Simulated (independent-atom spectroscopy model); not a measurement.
Tb₆IrI₁₀: electron backscattering and penetration

Material: Tb₆IrI₁₀, density 6.142 g/cm³ (from a DFT-relaxed cell). Monte Carlo simulation with 6000 electron tracks, free-atom Dirac elastic cross sections and the Joy-Luo stopping power; no straggling, secondaries or channelling.

Beam tilt 45° from the normal.

| beam (keV) | backscatter coefficient | mean exit energy / beam energy | depth holding 99 % of tracks (nm) | median deposition depth (nm) | radius holding 90 % of exits (nm) |
| --- | --- | --- | --- | --- | --- |
| 3 | 0.50 | 0.74 | 88 | 22 | 48 |
| 5 | 0.51 | 0.76 | 180 | 47 | 98 |
| 25 | 0.53 | 0.79 | 2200 | 580 | 1200 |

Run: 0.74 s of CPU time on 1 thread of Intel(R) Xeon(R) Processor @ 2.60GHz (shared host), peak memory 0.87 GiB.
